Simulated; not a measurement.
## InSi₂B₃ and its competing phases

The calculation used DFT PBE, scalar-relativistic, plane waves, PAW. All cells share a 420 eV cutoff and Γ-centred k meshes spaced at most about 0.3 Å⁻¹ (about 0.25 or finer for metals, 2π included). No spin polarisation.

Energies over the elements count from the elements' standard structures at the same level, with no fitted energy shifts.

All energies are static (0 K, no zero-point motion).

The competitors are the elements and 4 reference phases of this chemical system (from databases or known types: In3B, InB, SiB3, SiB6), relaxed at the same level; other known phases may be missing.

The candidate was reached from: random cell.

Space group P-3m1 (No. 164). a = 3.415 Å, b = 3.415 Å, c = 9.090 Å, α = 90.00°, β = 90.00°, γ = 120.00°
```
atom  site  symmetry       x       y       z
  In    1b      -3m. 0.0000  0.0000  0.5000
  Si    2d       3m. 0.3333  0.6667  0.8106
   B    2c       3m. 0.0000  0.0000  0.1786
   B    1a      -3m. 0.0000  0.0000  0.0000
```

Question: Is it stable, and against what?

Answer: Not stable. Its formation energy is 0.324 eV/atom. The lowest competing mixture at this composition is this:

```tsv
phase	space group	source	share of atoms	ΔE_f (eV/atom)
In	-	element	0.1667	-0.0017
Si	-	element	0.1667	-0.0007
SiB3	Imma (No. 74)	Materials Project	0.6667	-0.040
```

The lowest database cells of In (-0.0017) and Si (-0.0007) lie slightly below the reference, hence the non-zero entries.

The mixture lies at -0.027 eV/atom, and the candidate lies 0.35 eV/atom above it. The candidate matches no cell in the subsets of the Crystallography Open Database and the Materials Project at hand. The margin is far too high for a likely synthesis. It holds B–B units of three or more atoms (shortest 1.62 Å).
